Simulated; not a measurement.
Molecular dynamics on a 2×2×1 supercell (16 atoms) of SnGeSe₂ (ordering on rocksalt), relaxed with r2SCAN. Forces come from PBE: constant energy and volume (NVE), velocities drawn at 200 K, steps of 3 fs. Computed, non-magnetic; the trajectory is short and the cell small, so nothing here is a converged average. The structure comes from a prototype and may be hypothetical.

```yaml
crystal:
  lattice:
    - [8.2368354368, 0.0, 0.0]
    - [0.0, 8.2368354368, 0.0]
    - [0.0, 0.0, 5.8424223496]
  atoms:
    - { symbol: Ge, position: [0.0, 0.0, 0.0] }
    - { symbol: Se, position: [0.0, 0.0, 0.5] }
    - { symbol: Sn, position: [0.25, 0.25, 0.5] }
    - { symbol: Se, position: [0.25, 0.25, 0.0] }
    - { symbol: Ge, position: [0.0, 0.5, 0.0] }
    - { symbol: Se, position: [0.0, 0.5, 0.5] }
    - { symbol: Sn, position: [0.25, 0.75, 0.5] }
    - { symbol: Se, position: [0.25, 0.75, 0.0] }
    - { symbol: Ge, position: [0.5, 0.0, 0.0] }
    - { symbol: Se, position: [0.5, 0.0, 0.5] }
    - { symbol: Sn, position: [0.75, 0.25, 0.5] }
    - { symbol: Se, position: [0.75, 0.25, 0.0] }
    - { symbol: Ge, position: [0.5, 0.5, 0.0] }
    - { symbol: Se, position: [0.5, 0.5, 0.5] }
    - { symbol: Sn, position: [0.75, 0.75, 0.5] }
    - { symbol: Se, position: [0.75, 0.75, 0.0] }
kpoints:
  mp_grid: { grid: [2, 2, 2] }
hamiltonian:
  xc: pbe
scf:
  occupations: { method: fermi_dirac, width: 0.02 }
md:
  ensemble: nve
  temperature: 200
  timestep: 3.0
  n_steps: 40
  initial_velocities: maxwell_boltzmann
  seed: 9816
```

Run as `dft run input.yaml --threads 4 --pin off --max-ram 3686MiB --backend cpu --events-out ev --progress --plain --runs-dir out`.

**Question.** What wall time did it need on 4 threads of Arm Neoverse V1, on a shared host, load about 0.9 per core, and what peak of host memory did it reach?

**Answer.** About 4.1 min, with a peak of 1.8 GiB.

**Question.** How do temperature and energy develop?

**Answer.** The temperature starts at 200 K, is lowest at step 20 (151 K, 60 fs) and ends at 216 K. The conserved energy stays within 0.02 meV an atom. By the last step the atoms have moved 0.24 Å in the root mean square, the drift of the whole cell taken out, 0.43 Å at most.
```
step  t (fs)  T (K)  free energy F from step 0 (meV/atom)  kinetic energy (meV/atom)  largest force (eV/Å)
   0       0    200                                   0.0                       24.2                  0.00
   1       3    200                                   0.0                       24.2                  0.04
   2       6    199                                   0.1                       24.1                  0.07
   3       9    197                                   0.3                       23.9                  0.11
   4      12    195                                   0.5                       23.7                  0.15
   5      15    193                                   0.8                       23.4                  0.19
   6      18    190                                   1.2                       23.0                  0.23
   7      21    187                                   1.6                       22.6                  0.27
   8      24    183                                   2.0                       22.2                  0.31
   9      27    180                                   2.5                       21.8                  0.35
  10      30    176                                   3.0                       21.3                  0.38
  11      33    172                                   3.4                       20.8                  0.42
  12      36    168                                   3.9                       20.3                  0.46
  13      39    164                                   4.3                       19.9                  0.49
  14      42    161                                   4.8                       19.5                  0.52
  15      45    158                                   5.1                       19.1                  0.55
  16      48    155                                   5.4                       18.8                  0.58
  17      51    153                                   5.7                       18.6                  0.60
  18      54    152                                   5.9                       18.4                  0.62
  19      57    151                                   6.0                       18.3                  0.63
  20      60    151                                   6.0                       18.3                  0.64
  21      63    151                                   5.9                       18.3                  0.64
  22      66    152                                   5.8                       18.5                  0.64
  23      69    154                                   5.6                       18.7                  0.64
  24      72    157                                   5.3                       19.0                  0.63
  25      75    160                                   4.9                       19.4                  0.62
  26      78    163                                   4.5                       19.8                  0.60
  27      81    167                                   4.0                       20.3                  0.58
  28      84    172                                   3.4                       20.8                  0.58
  29      87    176                                   2.9                       21.4                  0.58
  30      90    181                                   2.3                       21.9                  0.58
  31      93    186                                   1.7                       22.5                  0.58
  32      96    191                                   1.1                       23.1                  0.59
  33      99    196                                   0.5                       23.7                  0.59
  34     102    200                                   0.0                       24.3                  0.59
  35     105    204                                  -0.5                       24.8                  0.61
  36     108    208                                  -1.0                       25.2                  0.65
  37     111    211                                  -1.4                       25.6                  0.69
  38     114    214                                  -1.7                       25.9                  0.72
  39     117    216                                  -1.9                       26.1                  0.75
  40     120    216                                  -2.0                       26.2                  0.77
```

Positions (Å) and forces (eV/Å) at step 40:
```
Ge   0.170  -0.160  -0.030    -0.109  -0.137  -0.021
Se  -0.067  -0.013   2.894     0.133   0.047   0.010
Sn   2.106   1.989   2.977    -0.175  -0.050  -0.069
Se   1.891   2.127  -0.092    -0.077   0.247   0.263
Ge   0.101   4.173   0.310     0.128  -0.133  -0.752
Se   0.024   4.117   2.812    -0.011   0.011   0.443
Sn   1.967   6.159   2.871     0.293   0.117   0.023
Se   2.032   6.323  -0.048    -0.128   0.079   0.182
Ge   4.473  -0.153  -0.201    -0.263   0.239   0.535
Se   4.157  -0.004   3.124    -0.148   0.173  -0.492
Sn   6.243   2.131   2.695    -0.186  -0.327   0.183
Se   6.058   2.280  -0.048    -0.005  -0.232  -0.018
Ge   3.996   3.756  -0.105     0.020   0.299   0.012
Se   4.075   4.121   3.090    -0.030  -0.053  -0.170
Sn   6.043   6.217   3.090     0.459  -0.341  -0.101
Se   6.252   6.297   0.055     0.098   0.059  -0.028
```
